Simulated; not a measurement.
Mo2TiC2O2:
```yaml
crystal:
  lattice:
    - [2.92448, 0.00000, 0.00000]
    - [-1.46224, 2.53267, 0.00000]
    - [0.00000, 0.00000, 41.00000]
  atoms:
    - { symbol: O, position: [0.66667, 0.33333, 0.40797] }
    - { symbol: Mo, position: [0.33333, 0.66667, 0.43690] }
    - { symbol: C, position: [0.66667, 0.33333, 0.46856] }
    - { symbol: Ti, position: [0.00000, 0.00000, 0.50000] }
    - { symbol: C, position: [0.33333, 0.66667, 0.53144] }
    - { symbol: Mo, position: [0.66667, 0.33333, 0.56310] }
    - { symbol: O, position: [0.33333, 0.66667, 0.59203] }
```
Free-standing layer in the xy plane with vacuum along z and no interaction between images.

In-plane strain on the r²SCAN+D4-relaxed layer, atoms relaxed; plane-wave PAW r²SCAN+D4. Strained cells keep their symmetry and size, so buckling under compression is not allowed; words on stability below refer to the unstrained layer.

```csv
strain x / y (%),ΔE (meV/atom),tension xx (N/m),tension yy (N/m),thickness (Å),work function (eV)
-4 / -4,79.9,-32.84,-32.84,7.72,7.39
-2 / -2,(withheld),(withheld),(withheld),(withheld),(withheld)
-1 / 0,1.8,-5.40,-1.72,7.57,7.27
0 / 0,0.0,0.01,0.01,7.55,7.23
1 / 0,(withheld),(withheld),(withheld),(withheld),(withheld)
2 / 2,17.6,12.75,12.75,7.47,7.15
4 / 4,67.1,23.25,23.25,7.40,6.98
```

**Question.** Some entries are withheld; supply them.

**Answer.** 
- 1 / 0, ΔE (meV/atom): 1.7
- 1 / 0, tension xx (N/m): 5.07
- 1 / 0, tension yy (N/m): 1.68
- 1 / 0, thickness (Å): 7.53
- 1 / 0, work function (eV): 7.23
- -2 / -2, ΔE (meV/atom): 19.1
- -2 / -2, tension xx (N/m): -15.09
- -2 / -2, tension yy (N/m): -15.09
- -2 / -2, thickness (Å): 7.63
- -2 / -2, work function (eV): 7.31

Space group P-3m1 (ordered double-metal MXene-type). The layer was typed in or built on a layer type; whether it exists free-standing was not checked. Symmetry was held in the r²SCAN+D4 relaxation; its stability against distortions is not shown here. No spin polarisation was allowed. No Hubbard U is applied.

Potentials: the later of the program's two PAW sets.
